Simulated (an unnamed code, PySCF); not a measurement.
# What different calculations give for H3BrSi (SMILES [SiH3]Br)

```
quantity                                             value                                         level  conditions
-------------------------------------------  -------------  --------------------------------------------  ----------
dipole moment                                       1.53 D                      M06-2X/def2-TZVPD, PySCF         [1]
dipole moment                                       1.34 D                      r2SCAN/def2-TZVPD, PySCF         [1]
highest occupied level                            -9.65 eV                      M06-2X/def2-TZVPD, PySCF         [1]
highest occupied level                            -7.54 eV                      r2SCAN/def2-TZVPD, PySCF         [1]
mean static polarisability                      49.9 bohr³                      M06-2X/def2-TZVPD, PySCF         [1]
mean static polarisability                      50.5 bohr³                      r2SCAN/def2-TZVPD, PySCF         [1]
orbital gap                                        9.70 eV                      M06-2X/def2-TZVPD, PySCF         [1]
orbital gap                                        6.53 eV                      r2SCAN/def2-TZVPD, PySCF         [1]
atomisation energy De                        1364.8 kJ/mol  CCSD(T)/CBS(def2-TZVPPD,def2-QZVPPD), unnamed        [2]
vertical ionisation energy (to the doublet)       11.13 eV  CCSD(T)/CBS(def2-TZVPPD,def2-QZVPPD), unnamed        [2]
```

[1] gas phase, geometry B3LYP-D3(BJ)/def2-TZVP. [2] geometry B3LYP-D3(BJ)/def2-TZVP (unnamed code). Frozen core, no spin-orbit coupling.

Each value carries the errors of the level beside it; levels differ from row to row.
